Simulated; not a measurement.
## Scan of one atom of the cell for MgSe (rock salt)

Relaxed MgSe (rock salt):

```xyz
2
Lattice="0.0000 2.7542 2.7542 2.7542 0.0000 2.7542 2.7542 2.7542 0.0000" Properties=species:S:1:pos:R:3 pbc="T T T"
Se     0.0000     0.0000     0.0000
Mg     2.7542     2.7542     2.7542
```

In each cell atom 1 (Se, nearest neighbour Mg at 2.754 Å; its periodic images, 3.9 Å or more away, move with it) moves by s·(0.000, 0.000, 1.000) (along Cartesian z), the rest being held.

Method: PBE (plane waves to 420 eV, PAW, scalar-relativistic). k mesh 8×8×8 (Γ-centred), Fermi-Dirac smearing 0.05 eV. E stands for the smeared free energy. Compression counts positive. F∥ is the force on the atom along that direction. MgSe was relaxed with its symmetry unable to fall. The zero of ΔE is the undisplaced structure.

| s (Å) | ΔE (meV/cell) | F∥ (eV/Å) | P (GPa) |
|---|---|---|---|
| -0.550 | 628 | 3.531 | 8.9 |
| -0.440 | 325 | 2.085 | 5.3 |
| -0.330 | 150 | 1.159 | 2.8 |
| -0.220 | 57 | 0.589 | 1.2 |
| -0.110 | 13 | 0.241 | 0.3 |
| 0.000 | 0 | 0.000 | 0.0 |
| 0.110 | 13 | -0.241 | 0.3 |
| 0.220 | 57 | -0.589 | 1.2 |
| 0.330 | 150 | -1.159 | 2.8 |
| 0.440 | 325 | -2.085 | 5.3 |
| 0.550 | 628 | -3.531 | 8.9 |

Read from the data:

```
Property                                                                                                                                                       Value
-----------------------------------------------------------------  -------------------------------------------------------------------------------------------------
Energy at s = 0.550 Å                                                                                                                                   628 meV/cell
Force along the line at s = -0.550 Å                                                                                                                       3.53 eV/Å
Symmetry of the curve                                                                                                                  even: the same for both signs
Shape of the curve                                                                                    a single well with its minimum at or next to zero displacement
Force constant k = d²E/ds² at s = 0 (finite differences)                                                                                                  2.03 eV/Å²
Harmonic estimate at the end of the scan                           ½ks² = 306 meV/cell against the computed 628 meV/cell, so the well is stiffer than harmonic there
Zone-centre optical wavenumber from k (transverse: no LO-TO term)                                                                                           172 cm⁻¹
```

(A displaced cell: forces are minus the slopes of the energy, force constants its curvatures, and phonons follow from these.)
